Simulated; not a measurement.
SnH:
```xyz
4
Lattice="4.6477 0.0000 0.0000 -2.3239 4.0251 0.0000 0.0000 0.0000 35.0000" Properties=species:S:1:pos:R:3 pbc="T T F"
Sn     0.0000     2.6834    17.0854
Sn     2.3239     1.3417    17.9146
H      0.0000     2.6834    15.3640
H      2.3239     1.3417    19.6360
```
Free-standing layer in the xy plane with vacuum along z and no interaction between images.

Relaxed with r²SCAN+D4. DFT-r²SCAN+D4 with PAW potentials gives a gap of 0.85 eV.

### Question
What gap does HSE06 give on the same cell (PAW)?

### Answer
1.17 eV, 0.32 eV more. The hybrid was solved on a coarser mesh and at special points; its gap is the smallest among all of these.

| k | v1 r²SCAN+D4 | c1 r²SCAN+D4 | v1 HSE06 | c1 HSE06 |
|---|---|---|---|---|
| Γ | 0.00 | 0.85 | 0.00 | 1.17 |
| M | -1.32 | 1.87 | (withheld) | (withheld) |
| K | -2.65 | 4.32 | (withheld) | (withheld) |

### Question
Top valence (v1) and lowest conduction level (c1) in eV from each method's valence maximum (which need not be a listed point): supply the withheld HSE06 values.

### Answer

- M, v1 HSE06: -1.36
- M, c1 HSE06: 2.21
- K, v1 HSE06: -2.76
- K, c1 HSE06: 4.58

Cost on shared cores: the r²SCAN+D4 run (SCF on a 12×12×1 mesh, then bands and DOS) about 2.8 core-minutes (a rough figure), the HSE06 run (SCF on 6×6×1, then a few points) about 17 core-minutes (a rough figure); the tasks are unlike.

Space group P-3m1 (capped honeycomb (chair)-type). The layer was typed in or built on a layer type; whether it exists free-standing was not checked. The r²SCAN+D4 relaxation kept the symmetry of its start; its stability against distortions is not shown here. Spin–orbit coupling is left out wherever it is not named.

Potentials: the later of the program's two PAW sets.
